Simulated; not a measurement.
Property card for LaB

LaB:
```
CELL_PARAMETERS angstrom
      0.00000     2.78739     2.78739
      2.78739     0.00000     2.78739
      2.78739     2.78739     0.00000
ATOMIC_POSITIONS crystal
  La 0.00000 0.00000 0.00000
  B  0.50000 0.50000 0.50000
```

Space group Fm-3m (No. 225), rock salt; conventional cell a = 5.575 Å, b = 5.575 Å, c = 5.575 Å, α = 90.00°, β = 90.00°, γ = 90.00°.

Method: DFT-PBEsol with PAW potentials. Geometry: relaxed at this level of theory. Other levels are named where they apply.

Cell and energy:

```json
{
 "volume_per_atom": "21.66 Å³",
 "density": "5.74 g/cm³",
 "Formation energy from the elements (no fitted shifts)": "0.62 eV/atom"
}
```

Electronic structure:

```json
{
  "electronic_character": "metallic (no gap)",
  "Density of states at the Fermi level": "3.1 states/eV per atom (mean over ±0.08 eV)",
  "Gap with spin–orbit coupling": "none (metallic)"
}
```

Mechanics:

```json
{
  "Elastic constants (relaxed ions, GPa)": "C11 = 14.2, C12 = 83.3, C44 = 4.8",
  "mechanical_stability": "unstable (C has a negative eigenvalue)"
}
```

Phonons:

```json
{
 "highest_zone_centre_frequency": "131 cm⁻¹",
 "zone_centre_stability": "no imaginary mode at Γ"
}
```

The start of the workflow was typed in or built on a structure type; neither database checked (COD, Materials Project) lists it. Whether it is the stable phase at ambient conditions was not checked. The cell was relaxed with PBEsol under the symmetry of its start. Its formation energy is positive at this level, so the cell may be metastable or incomplete. As this level gives no gap, shear constants depend on the k-mesh and smearing (Fermi–Dirac, 0.1 eV here). As this level gives no gap, phonon frequencies hold no LO–TO term and depend on the k-mesh and smearing (Fermi–Dirac, 0.1 eV here). On the denser mesh and wider smearing of the elastic run this cell carries a stress of 0.5 GPa. The references are the lowest solids computed at this level, not always the standard phases. Spin–orbit coupling is left out wherever it is not named.

Potentials: the earlier of the program's two PAW sets. The files were generated under PBE; for other functionals the program regenerates the frozen cores, and for LDA and PBEsol the local potential too.
